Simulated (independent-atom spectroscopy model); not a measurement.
Photoelectron survey of ZrS₃

Material: ZrS₃, density 3.609 g/cm³ (from a DFT-relaxed cell). Simulated survey. Each area is atoms × Dirac-Hartree-Slater cross section × dipole angular factor (unpolarised light) × TPP-2M mean free path, with flat transmission and tabulated elemental binding energies, so there are no chemical shifts. The TPP-2M gap parameter is set to 0, which shortens the paths if the solid is an insulator. At this photon energy non-dipole terms are ignored and TPP-2M is extrapolated. Listed are full shells bound by more than 14 eV, with kinetic energy above 150 eV and area above 1 % of the strongest (a doublet is listed only if both partners pass the cuts on binding and kinetic energy, and then whole if its stronger partner passes 1 %); Auger lines and the 2s levels of N, O and F are left out, and shallow levels are bands in real solids.

Conditions: photon energy 2984.3 eV, 45° between source and analyser.

```tsv
binding energy (eV)	assignment	relative intensity
27.1	Zr 4p3/2	4.1
28.5	Zr 4p1/2	2.2
50.6	Zr 4s	2.6
162.5	S 2p3/2	10.4
163.6	S 2p1/2	5.4
178.8	Zr 3d5/2	12.1
181.1	Zr 3d3/2	8.4
230.9	S 2s	21.8
329.8	Zr 3p3/2	28.2
343.5	Zr 3p1/2	15.1
430.3	Zr 3s	14.3
2223.0	Zr 2p3/2	88.9
2307.0	Zr 2p1/2	43.7
2472.0	S 1s	100.0
2532.0	Zr 2s	18.6
```
